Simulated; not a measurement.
The relaxed structure here is a generated cell of TiS2: the first start was made by placing the elements on the sites of a structure type, and the end was not matched to a known phase here, so it may be hypothetical. Known forms of TiS2 include space group No. 164.

The end point of a relaxation of TiS$_{2}$. Space group I4₁/amd (No. 141), anatase type. These are PBE (plane waves to 420 eV, PAW, scalar-relativistic) values and carry that method's errors.

```xyz
6
Lattice="-2.4180 2.4180 5.1967 2.4180 -2.4180 5.1967 2.4180 2.4180 -5.1967" Properties=species:S:1:pos:R:3 pbc="T T T"
Ti     0.0000     0.0000     5.1967
Ti     2.4180     0.0000     2.5984
S      0.0000     0.0000     2.7977
S      2.4180     0.0000     0.1993
S      2.4180     0.0000     4.9974
S      0.0000     0.0000     7.5958
```

| Quantity | Value |
|---|---|
| Volume per atom | 20.26 Å³ |
| Density | 3.06 g/cm³ |
| Band gap | zero (metallic) |
| Density of states at the Fermi level | about 0.13 states/eV/atom (0.05 eV Fermi–Dirac broadening, 14×14×14 k-mesh) |
| Shortest distances | S–Ti 2.40 Å; S–S 3.27 Å; Ti–Ti 3.55 Å |
| k-mesh | 14×14×14 |

Band energies at high-symmetry points (eV from the Fermi level; labels of this space group; no spin-orbit coupling), from −5 eV up to 0.9 eV:

| point | energies |
|---|---|
| Γ | -4.08 -3.99 -3.99 -3.28 -3.23 -3.23 -2.79 -0.97 -0.97 -0.28 -0.26 -0.26 -0.24 0.53 0.73 0.73 |
| X | -4.07 -4.07 -3.83 -3.83 -2.62 -2.62 -2.51 -2.51 0.04 0.04 |
| P | -4.29 -4.29 -3.62 -3.62 -3.16 -3.16 -1.89 -1.89 -0.20 -0.20 |
| N | -4.77 -4.42 -3.80 -3.50 -3.42 -2.86 -2.64 -2.30 -2.25 -1.54 -1.21 -0.63 0.52 |
| M | -4.28 -4.28 -3.46 -3.46 -2.10 -2.10 -1.82 -1.82 -1.59 -1.59 -0.76 -0.76 0.11 0.11 |
| S | -4.63 -4.10 -3.92 -3.74 -3.10 -3.08 -2.66 -2.20 -1.55 -1.41 -1.27 -1.22 0.26 |
| S0 | -4.63 -4.10 -3.92 -3.74 -3.10 -3.08 -2.66 -2.20 -1.55 -1.41 -1.27 -1.22 0.26 |
| R | -4.06 -4.06 -3.63 -3.63 -2.70 -2.70 -2.35 -2.35 -0.13 -0.13 |

No spin polarisation in the result.

The run could not lose the symmetry of its start, so the end can be a saddle point.
